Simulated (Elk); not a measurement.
## Al2Pt with the speed of light scaled

```xyz
3
Lattice="0.0000 2.9550 2.9550 2.9550 0.0000 2.9550 2.9550 2.9550 0.0000" Properties=species:S:1:pos:R:3 pbc="T T T"
Al    1.4775    1.4775    1.4775
Al    4.4325    4.4325    4.4325
Pt    0.0000    0.0000    0.0000
```

The cell is entry 9009032 of the Crystallography Open Database, unrelaxed.

All numbers are PBEsol results (scalar-relativistic) from Elk 11.2.3 (with local patches), with a Γ-centred 9×9×9 k mesh, Fermi–Dirac smearing of 0.054 eV, R·Kmax = 7.5, lmax = 8, sphere radii Al 2.02, Pt 2.57 bohr, no spin polarisation. Methods: all-electron APW+lo with Dirac cores.

Spin–orbit coupling is left out of the bands (the Dirac cores keep it), which matters for the heavy atoms. Elk's basis wasn't converged run by run.

The speed of light is multiplied by the factor in the first column at a fixed cell: 100 is the non-relativistic limit, and factors under 1 make relativity stronger than in nature. Core levels are depths below the Fermi level (valence top where gapped); d and s states are counted within 12 eV under the Fermi level.

| c/c0 | N(EF), interpolated DOS (states/eV/atom) | Pt 5s (eV) | Pt 4p splitting (eV) | centre of filled d (eV) | filled s in the sphere (e) | sphere electrons − Z, Pt |
| --- | --- | --- | --- | --- | --- | --- |
| 0.9 | 0.42 | 106.1 | 119.98 | -3.94 | 0.79 | -0.932 |
| 1 | 0.41 | 99.0 | 90.58 | -4.12 | 0.71 | -0.944 |
| 5 | 0.40 | ? | 2.83 | -4.75 | 0.49 | -0.961 |
| 100 | 0.40 | 76.8 | 0.01 | -4.77 | 0.49 | -0.961 |

**Question.** Give the missing entry: row "5", column "Pt 5s (eV)".

**Answer.** 77.5.

**Question.** One more run gave N(EF), interpolated DOS (states/eV/atom) = 0.43, Pt 5s (eV) = 111.2, Pt 4p splitting (eV) = 141.06, centre of filled d (eV) = -3.82, filled s in the sphere (e) = 0.85, sphere electrons − Z, Pt = -0.921. By which factor was the speed of light scaled?

**Answer.** 0.85. 

**Question.** How does the Pt 4p splitting scale with c?

**Answer.** From c/c0 = 0.9 to 5 it falls from 119.98 to 2.83 eV, a power of c^-2.19. First-order theory gives c^−2; the excess comes from higher orders in (Z/c)², which pull the p1/2 state in.

Cost: 5 timed runs behind this (inputs of 3 atoms) needed 36 to 38 s of wall time each (median 37 s), on one thread of Arm Neoverse V2. Launch command: `OMP_NUM_THREADS=1 elk`. The hosts were shared, so the times are rough.
